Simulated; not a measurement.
**Ga2SnO2 and its competing phases**

These are results of DFT PBE, scalar-relativistic, plane waves, PAW, not measurements. Settings: cutoff 420 eV, Γ-centred meshes spaced at most about 0.3 Å⁻¹, and about 0.25 Å⁻¹ or finer for metals (2π included), Gaussian smearing. No spin polarisation.

The zero of energy is the elements' standard structures at the same level (O₂ as a molecule); no fitted shifts are applied. The references include grey tin.

These are static total energies at zero pressure.

The competitors are the elements and 6 reference phases of this chemical system (from databases or known types: Ga2O, Ga2O3, GaSn3, Sn3O4, SnO, SnO2), relaxed at the same level; other known phases may be missing.

The candidate was reached from: MnH2O2 type (P-3m1).

```
Ga Sn O
1.0
     3.82143    0.00000    0.00000
    -1.91071    3.30945    0.00000
     0.00000    0.00000    7.45639
Ga Sn O
2 1 2
Direct
  0.33333 0.66667 0.41118
  0.66667 0.33333 0.58882
  0.00000 0.00000 0.00000
  0.33333 0.66667 0.16713
  0.66667 0.33333 0.83287
```

Question: Is it stable, and against what?

Answer: Not stable. Its formation energy is -0.809 eV/atom. The lowest competing mixture at this composition is this:

```json
{"phase": "Ga", "space group": "-", "source": "element", "share of atoms": "0.1333", "ΔE_f (eV/atom)": "-0.0013"}
{"phase": "Sn", "space group": "-", "source": "element", "share of atoms": "0.2000", "ΔE_f (eV/atom)": "0.000"}
{"phase": "Ga2O3", "space group": "C2/m (No. 12)", "source": "Materials Project", "share of atoms": "0.6667", "ΔE_f (eV/atom)": "-1.823"}
```

The lowest database cell of Ga (-0.0013) lies slightly below the reference, hence the non-zero entry.

The mixture lies at -1.216 eV/atom, and the candidate lies 0.41 eV/atom above it. The candidate matches no cell in the subsets of the Crystallography Open Database and the Materials Project at hand. A phase this far over the hull is unlikely to be made.
